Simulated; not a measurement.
Input file for the program:

Input:
```yaml
crystal:
  lattice:
    - [3.4882698115, 0.0, 0.0]
    - [-1.7441349057, 3.020930272, 0.0]
    - [0.0, 0.0, 6.18189]
  atoms:
    - { symbol: Ti, position: [0.3333333333, 0.6666666667, 0.98598] }
    - { symbol: Se, position: [0.6666666667, 0.3333333333, 0.24321] }
    - { symbol: S, position: [0.0, 0.0, 0.77081] }
kpoints:
  mp_grid: { grid: [13, 13, 7] }
hamiltonian:
  xc: r2scan
  pseudopotentials: { kind: paw }
scf:
  occupations: { method: gaussian, width: 0.05 }
relax:
  f_tol: 0.01
  max_steps: 60
  cell: { stress_tol: 0.008 }
output: { eigenvalues: true }
```

Output (shortened):

```
Pseudopotential: Ti, paw, valence charge 12
Pseudopotential: Se, paw, valence charge 16
Pseudopotential: S, paw, valence charge 6
Functional definition: r2SCAN
Crystal: 3 atoms, lattice volume = 65.144 Å³
Basis set: ecut = 500 eV, 1643 PW (Γ), exchange–correlation on 108×108×192 points (64 copies of the dense FFT grid, shifted against one another)
Bands: 21, of which v1, the nominal top of the filled ones, is band 17 counted from 1 (16 counted from 0)
Symmetry: 6 space group operations
Space group: P3m1 (ITA 156), of the structure as read, at distance tolerance 4.0e-5 Å
k-points: 126 of 1183 (time reversal used)
SCF iter   1: F=—  HF=-8892.575294 eV  |F-HF|=—  |Δ(HF+E_count)|=         —  Δρ=2.35e-2  dr2=7.16e-1  dr2_τ=3.97e-2  ethr=1.77e-3  ⟨swp⟩=5.2  Hψ=12242  notcnv=0
preconditioner: auto → Resta (q_TF=auto, 2.448 Å⁻¹)
SCF iter   2: F=—  HF=-8892.565861 eV  |F-HF|=—  |Δ(HF+E_count)|=   9.43e-3  Δρ=1.72e-2  dr2=2.93e-1  dr2_τ=3.21e-2  ethr=1.77e-3  ⟨swp⟩=2.9  Hψ=5754  notcnv=0
preconditioner: auto → LDOS
SCF iter   3: F=—  HF=-8892.535364 eV  |F-HF|=—  |Δ(HF+E_count)|=   3.05e-2  Δρ=2.46e-3  dr2=7.56e-3  dr2_τ=4.17e-4  ethr=8.63e-4  ⟨swp⟩=2.0  Hψ=3619  notcnv=0
SCF iter   4: F=—  HF=-8892.534391 eV  |F-HF|=—  |Δ(HF+E_count)|=   9.72e-4  Δρ=1.12e-3  dr2=8.81e-4  dr2_τ=4.44e-5  ethr=2.22e-5  ⟨swp⟩=2.0  Hψ=3626  notcnv=0
SCF iter   5: F=—  HF=-8892.534622 eV  |F-HF|=—  |Δ(HF+E_count)|=   2.30e-4  Δρ=4.34e-4  dr2=2.15e-4  dr2_τ=9.07e-6  ethr=2.59e-6  ⟨swp⟩=2.0  Hψ=3307  notcnv=0
SCF iter   6: F=—  HF=-8892.534610 eV  |F-HF|=—  |Δ(HF+E_count)|=   1.21e-5  Δρ=1.65e-4  dr2=2.67e-5  dr2_τ=3.27e-7  ethr=6.32e-7  ⟨swp⟩=1.4  Hψ=2697  notcnv=0
SCF iter   7: F=—  HF=-8892.534605 eV  |F-HF|=—  |Δ(HF+E_count)|=   4.55e-6  Δρ=1.58e-5  dr2=1.36e-7  dr2_τ=1.04e-8  ethr=7.84e-8  ⟨swp⟩=2.0  Hψ=2979  notcnv=0
SCF iter   8: F=-8892.534605 eV  HF=-8892.534605 eV  |F-HF|=1.57e-8  |Δ(HF+E_count)|=   7.44e-8  Δρ=4.33e-6  dr2=2.60e-8  dr2_τ=7.45e-10  ethr=2.94e-10  ⟨swp⟩=5.7  Hψ=10528  notcnv=0
SCF 1 converged in 8 iterations: F = -8892.534605 eV  dr2 = 2.60e-8
relax step   1: F+E_penalty+E_count = -8892.53460515 eV  Δ(F+E_penalty+E_count) = +0.000e0 eV  max|allowed force component| = 1.609e-2 eV/Å  Δτ_max = 0.0000 Å  P = +0.016 GPa  Ω = 65.144 Å³  (8 SCF iters, dr2 threshold 1.00e-7 eV, accepted)
Crystal: 3 atoms, lattice volume = 65.180 Å³
iter 1 solved again at ethr=3.82e-7 eV; its pass at ethr=3.10e-3 eV (dr2=1.30e-4 eV) is discarded
SCF iter   1: F=—  HF=-8892.534593 eV  |F-HF|=—  |Δ(HF+E_count)|=         —  Δρ=2.85e-4  dr2=1.22e-4  dr2_τ=7.42e-5  ethr=3.82e-7  ⟨swp⟩=2.0  Hψ=14331  notcnv=0
preconditioner: auto → LDOS
SCF iter   2: F=—  HF=-8892.534704 eV  |F-HF|=—  |Δ(HF+E_count)|=   1.11e-4  Δρ=6.00e-4  dr2=6.02e-4  dr2_τ=1.77e-5  ethr=3.58e-7  ⟨swp⟩=2.0  Hψ=3804  notcnv=0  recentre
SCF iter   3: F=—  HF=-8892.534633 eV  |F-HF|=—  |Δ(HF+E_count)|=   7.10e-5  Δρ=5.06e-5  dr2=1.74e-6  dr2_τ=6.96e-8  ethr=3.58e-7  ⟨swp⟩=2.0  Hψ=3411  notcnv=0
SCF iter   4: F=—  HF=-8892.534632 eV  |F-HF|=—  |Δ(HF+E_count)|=   1.33e-6  Δρ=9.46e-6  dr2=1.14e-7  dr2_τ=5.83e-9  ethr=5.12e-9  ⟨swp⟩=2.0  Hψ=3603  notcnv=0
SCF iter   5: F=-8892.534632 eV  HF=-8892.534632 eV  |F-HF|=9.49e-9  |Δ(HF+E_count)|=   2.56e-8  Δρ=4.26e-6  dr2=1.40e-8  dr2_τ=1.00e-9  ethr=4.76e-11  ⟨swp⟩=5.9  Hψ=11228  notcnv=0
SCF 2 converged in 5 iterations: F = -8892.534632 eV  dr2 = 1.40e-8
relax step   2: F+E_penalty+E_count = -8892.53463196 eV  Δ(F+E_penalty+E_count) = -2.682e-5 eV  max|allowed force component| = 4.755e-3 eV/Å  Δτ_max = 0.0008 Å  P = -0.021 GPa  Ω = 65.180 Å³  energy of the carried Pulay correction = -7.324e-6 eV  (5 SCF …
Crystal: 3 atoms, lattice volume = 65.100 Å³
iter 1 solved again at ethr=2.73e-7 eV; its pass at ethr=3.10e-3 eV (dr2=9.30e-5 eV) is discarded
SCF iter   1: F=—  HF=-8892.534633 eV  |F-HF|=—  |Δ(HF+E_count)|=         —  Δρ=2.27e-4  dr2=8.97e-5  dr2_τ=4.47e-5  ethr=2.73e-7  ⟨swp⟩=2.6  Hψ=13988  notcnv=0
preconditioner: auto → LDOS
SCF iter   2: F=—  HF=-8892.534720 eV  |F-HF|=—  |Δ(HF+E_count)|=   8.72e-5  Δρ=4.79e-4  dr2=4.61e-4  dr2_τ=1.04e-5  ethr=2.64e-7  ⟨swp⟩=2.0  Hψ=4206  notcnv=0  recentre
SCF iter   3: F=—  HF=-8892.534661 eV  |F-HF|=—  |Δ(HF+E_count)|=   5.95e-5  Δρ=6.93e-5  dr2=4.96e-6  dr2_τ=6.91e-8  ethr=2.64e-7  ⟨swp⟩=2.0  Hψ=3410  notcnv=0
SCF iter   4: F=—  HF=-8892.534658 eV  |F-HF|=—  |Δ(HF+E_count)|=   2.89e-6  Δρ=1.11e-5  dr2=9.12e-8  dr2_τ=6.61e-9  ethr=1.46e-8  ⟨swp⟩=2.1  Hψ=3479  notcnv=0
SCF iter   5: F=—  HF=-8892.534659 eV  |F-HF|=—  |Δ(HF+E_count)|=   1.10e-6  Δρ=3.98e-6  dr2=1.53e-8  dr2_τ=5.69e-10  ethr=2.68e-10  ⟨swp⟩=3.0  Hψ=4677  notcnv=0
SCF iter   6: F=-8892.534659 eV  HF=-8892.534659 eV  |F-HF|=2.62e-10  |Δ(HF+E_count)|=   1.39e-9  Δρ=7.82e-7  dr2=5.00e-10  dr2_τ=3.49e-11  ethr=5.87e-12  ⟨swp⟩=3.6  Hψ=9392  notcnv=0
SCF 3 converged in 6 iterations: F = -8892.534659 eV  dr2 = 5.00e-10
relax step   3: F+E_penalty+E_count = -8892.53465902 eV  Δ(F+E_penalty+E_count) = -2.705e-5 eV  max|allowed force component| = 6.029e-3 eV/Å  Δτ_max = 0.0022 Å  P = -0.024 GPa  Ω = 65.100 Å³  energy of the carried Pulay correction = +8.720e-6 eV  (6 SCF …
Crystal: 3 atoms, lattice volume = 65.066 Å³
iter 1 solved again at ethr=2.85e-8 eV; its pass at ethr=3.10e-3 eV (dr2=9.68e-6 eV) is discarded
SCF iter   1: F=—  HF=-8892.534663 eV  |F-HF|=—  |Δ(HF+E_count)|=         —  Δρ=6.55e-5  dr2=9.30e-6  dr2_τ=5.20e-6  ethr=2.85e-8  ⟨swp⟩=2.0  Hψ=14327  notcnv=0
preconditioner: auto → LDOS
SCF iter   2: F=—  HF=-8892.534677 eV  |F-HF|=—  |Δ(HF+E_count)|=   1.36e-5  Δρ=1.61e-4  dr2=5.18e-5  dr2_τ=1.18e-6  ethr=2.73e-8  ⟨swp⟩=2.4  Hψ=4396  notcnv=0  recentre
SCF iter   3: F=—  HF=-8892.534669 eV  |F-HF|=—  |Δ(HF+E_count)|=   8.21e-6  Δρ=9.41e-6  dr2=5.06e-8  dr2_τ=4.26e-9  ethr=2.73e-8  ⟨swp⟩=2.0  Hψ=3408  notcnv=0
SCF iter   4: F=—  HF=-8892.534669 eV  |F-HF|=—  |Δ(HF+E_count)|=   5.60e-7  Δρ=5.09e-6  dr2=2.02e-8  dr2_τ=1.21e-9  ethr=1.49e-10  ⟨swp⟩=2.6  Hψ=4784  notcnv=0
SCF iter   5: F=-8892.534669 eV  HF=-8892.534669 eV  |F-HF|=1.54e-9  |Δ(HF+E_count)|=   1.63e-9  Δρ=1.39e-6  dr2=1.98e-9  dr2_τ=1.32e-10  ethr=9.75e-12  ⟨swp⟩=3.0  Hψ=9377  notcnv=0
SCF 4 converged in 5 iterations: F = -8892.534669 eV  dr2 = 1.98e-9
relax step   4: F+E_penalty+E_count = -8892.53466915 eV  Δ(F+E_penalty+E_count) = -1.013e-5 eV  max|allowed force component| = 2.355e-3 eV/Å  Δτ_max = 0.0004 Å  P = +0.003 GPa  Ω = 65.066 Å³  energy of the carried Pulay correction = +1.559e-5 eV  (5 SCF …
Crystal: 3 atoms, lattice volume = 65.066 Å³
Basis set: ecut = 500 eV, 1643 PW (Γ), exchange–correlation on 108×108×180 points (64 copies of the dense FFT grid, shifted against one another)
iter 1 solved again at ethr=8.23e-8 eV; its pass at ethr=3.10e-3 eV (dr2=2.80e-5 eV) is discarded
SCF iter   1: F=—  HF=-8892.534654 eV  |F-HF|=—  |Δ(HF+E_count)|=         —  Δρ=3.53e-6  dr2=2.30e-9  dr2_τ=7.52e-9  ethr=8.23e-8  ⟨swp⟩=3.3  Hψ=18239  notcnv=0
preconditioner: auto → LDOS
SCF iter   2: F=—  HF=-8892.534655 eV  |F-HF|=—  |Δ(HF+E_count)|=   1.11e-6  Δρ=2.67e-6  dr2=8.75e-9  dr2_τ=3.37e-10  ethr=6.77e-12  ⟨swp⟩=3.1  Hψ=5752  notcnv=0
SCF iter   3: F=—  HF=-8892.534655 eV  |F-HF|=—  |Δ(HF+E_count)|=  9.53e-10  Δρ=8.39e-7  dr2=1.04e-9  dr2_τ=3.52e-11  ethr=6.77e-12  ⟨swp⟩=2.3  Hψ=3968  notcnv=0
SCF iter   4: F=—  HF=-8892.534655 eV  |F-HF|=—  |Δ(HF+E_count)|=  1.00e-10  Δρ=1.91e-7  dr2=3.25e-11  dr2_τ=7.24e-13  ethr=3.05e-12  ⟨swp⟩=2.0  Hψ=3217  notcnv=0
SCF iter   5: F=—  HF=-8892.534655 eV  |F-HF|=—  |Δ(HF+E_count)|=  7.28e-12  Δρ=4.08e-8  dr2=2.57e-12  dr2_τ=6.01e-14  ethr=9.56e-14 (applied; sched 1.00e-12)  ⟨swp⟩=2.0  Hψ=3585  notcnv=0
SCF iter   6: F=-8892.534655 eV  HF=-8892.534655 eV  |F-HF|=3.64e-12  |Δ(HF+E_count)|=  1.82e-12  Δρ=1.12e-8  dr2=8.94e-14  dr2_τ=7.51e-15  ethr=1.00e-12  ⟨swp⟩=5.5  Hψ=9691  notcnv=0
SCF 5 converged in 6 iterations: F = -8892.534655 eV  dr2 = 8.94e-14
relax step   5: F+E_penalty+E_count = -8892.53465469 eV  Δ(F+E_penalty+E_count) = +1.446e-5 eV  max|allowed force component| = 2.390e-3 eV/Å  Δτ_max = 0.0000 Å  P = +0.003 GPa  Ω = 65.066 Å³  stress off target by 6.65e-3 GPa  SCF on the basis re-selected at …
basis re-selected at this cell: Δ(F+E_penalty+E_count) = +1.446e-5 eV, ΔP =  0.000 GPa vs the last step
the relaxation is at rest under the 6 symmetry operations that the run kept from its start: a minimum is not shown …
SCF converged after 6 iterations
Stability not checked: this state was not tested for a lower state beside it, because too few of the mixer's solves of this state at the end of the SCF gave a …
Free energy (F): -8892.534655 eV
Harris-Foulkes:  -8892.534655 eV  (|F-HF|=3.64e-12)
Internal energy: -8892.533974 eV  (E = F + TS)
E sigma→0 (E₀):  -8892.534314 eV
Entropy (-TS):   -0.000681 eV (-0.227 meV/atom)
Fermi energy:    7.991783 eV
--- Per-component energies (eV) ---
  E_band       = -633.679222
  E_kinetic    = 497.345322
  E_local      = -4265.281540  (includes V_loc(G=0)·N_el)
  E_nonlocal   = -561.909341
  E_hartree    = 1993.787644
  E_xc         = -284.053773
  E_vxc        = -334.344620  (∫ρ·V_xc dr)
  E_paw        = -3589.745208  (= ΣΔE_a)
  E_vpaw       = 24.214116  (= ΣTr[D̂ρ^β])
  E_aug_tail   = -0.000119  (compensation charges beyond the density's cutoff)
  E_vtau       = 18.721682  (kinetic-family band-sum trace: ∫τ·v_τ [+ j·A + Jᵃ·Aᵃ] dr)
  E_ewald      = -2680.548964
  E_core_change = -2.127994  (= ΣΔE_core)
  E_smearing   = -0.000681  (= −TS)
  E_closure    = 0.000000  (closes the sum)
  Σ components = -8892.534655   (vs F -8892.534655, Δ=0.00e0)
  [band-id]    e_kinetic+e_local+e_nonlocal+2·e_hartree+e_vxc+e_vpaw+e_augmentation_tail+e_vtau = -633.679212   (vs E_band -633.679222, Δ=9.96e-6)
--- Forces (eV/Å), atoms counted from 1 ---
  atom   1  Ti     0.00000000     0.00000000     0.00239368
  atom   2  Se     0.00000000     0.00000000    -0.00074354
  atom   3  S      0.00000000     0.00000000    -0.00163898
  max |Σ_I F_I| component: 1.12e-5 eV/Å
--- Stress (GPa, compression-positive) ---
        0.006650       0.000000       0.000000
        0.000000       0.006650       0.000000
        0.000000       0.000000      -0.003695
  P = ⅓ Tr σ = 0.0032 GPa (0.032 kbar)
--- Band table (eV; the first three rows and the last of 126) ---
  k-point 0: bands = ["-52.3563", "-40.1143", "-40.1143", "-40.0908", "-40.0908", "-40.0789", "-27.5110", "-27.4901", "-27.4901", "-6.5834", "-5.1639", "2.5309", "4.8210", "4.8210", "7.2920", "8.0708", "8.0708", "8.3502", "8.3502", "8.9247", "11.4271"]
  k-point 1: bands = ["-52.3563", "-40.1143", "-40.1143", "-40.0908", "-40.0908", "-40.0789", "-27.5110", "-27.4901", "-27.4901", "-6.5529", "-5.2163", "2.6786", "4.8245", "4.8245", "6.9437", "8.0528", "8.0528", "8.3492", "8.3492", "9.0542", "11.4575"]
  k-point 2: bands = ["-52.3563", "-40.1143", "-40.1143", "-40.0908", "-40.0908", "-40.0789", "-27.5110", "-27.4901", "-27.4901", "-6.4753", "-5.3419", "3.0719", "4.8325", "4.8325", "6.2221", "8.0132", "8.0132", "8.3466", "8.3466", "9.2331", "11.5259"]
  k-point 125: bands = ["-52.3464", "-40.1130", "-40.1126", "-40.0915", "-40.0910", "-40.0776", "-27.5704", "-27.5539", "-27.4856", "-4.9555", "-4.6709", "3.1872", "3.4341", "3.8713", "4.7960", "5.4112", "5.4824", "9.0008", "9.2744", "9.4452", "10.9175"]
--- Relaxed structure (4 steps of the walk, 4 accepted, 1 SCFs on fresh bases) ---
  F+E_penalty+E_count = -8892.53465469 eV   max|allowed force component| = 2.390e-3 eV/Å   (the final SCF, on the basis selected at the relaxed cell)
  cell:  # Å, volume = 65.0664 Å³
    - [3.490183142822413, -2.8883327962461826e-11, 0.0]
    - [-1.7450915713861928, 3.022587265558863, 0.0]
    - [0.0, 0.0, 6.167793871141008]
  atoms:
    - { symbol: Ti, position: [0.33333333333333315, 0.6666666666666665, 0.9858038861509034] }
    - { symbol: Se, position: [0.6666666666666665, 0.3333333333333332, 0.24362497490548712] }
    - { symbol: S, position: [0.0, 0.0, 0.770571138943609] }
```

Cost: roughly 2.3 core-minutes on shared cores.

The first step of the workflow began from a Materials Project structure, measured or hypothetical; the Crystallography Open Database copy checked does not list it. Its standing as an ambient phase is unchecked. The cell was relaxed with r²SCAN under the symmetry of its start; whether a distortion lowers the energy is not shown. No spin polarisation was allowed. A crystal of weakly bound layers computed without a dispersion correction: the cell and the soft elastic constants depend strongly on that. Spin–orbit coupling is left out wherever it is not named.

Potentials: the later of the program's two PAW sets.

The program is a plane-wave DFT code.
